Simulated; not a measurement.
A bilayer cut from bulk As (A7 type, space group R-3m), in the bulk's stacking and in-plane cell, with 15 Å of vacuum. The upper layer (atoms 3 to 4) slides over the lower.

```xyz
4
Lattice="3.7835 0.0000 0.0000 1.8917 3.2766 0.0000 0.0000 0.0000 19.6559" Properties=species:S:1:pos:R:3 pbc="T T T"
As     3.7835     2.1844     7.4554
As     0.0000     0.0000     8.7617
As     1.8917     1.0922    10.8942
As    -1.8917    -1.0922    12.2005
```

In-plane vectors a = (3.783, 0.000) Å, b = (1.892, 3.277) Å, area 12.40 Å². The shift is s times the vector a (length 3.783 Å), so s = 1 restores the start. Atoms relax along the normal only. γ = [E(shift) − E(0)] / area.

The numbers are results of PBE-D3(BJ) (plane waves to 420 eV, PAW, scalar-relativistic), not measurements. k mesh 10×10×1 (Γ-centred), Fermi-Dirac smearing 0.05 eV. Energies are extrapolated to zero smearing. Forces were relaxed to 0.02 eV/Å only, which leaves the soft interlayer gap uncertain by some hundredths of an Å. As was relaxed with its symmetry unable to fall. γ is measured from zero shift.

### Question
What γ (meV/Å²) and gap between the layers (Å) does the calculation give at s = 0.167, 0.333, 0.500, 0.583, 0.833?

### Answer
```tsv
s	γ (meV/Å²)	gap between the layers (Å)
0.167	11.1	2.44
0.333	21.0	3.02
0.500	23.1	3.18
0.583	22.6	3.17
0.833	11.1	2.44
```

(The slope of γ gives the shear force per area between the displaced halves; near zero shift its curvature is an elastic stiffness.)
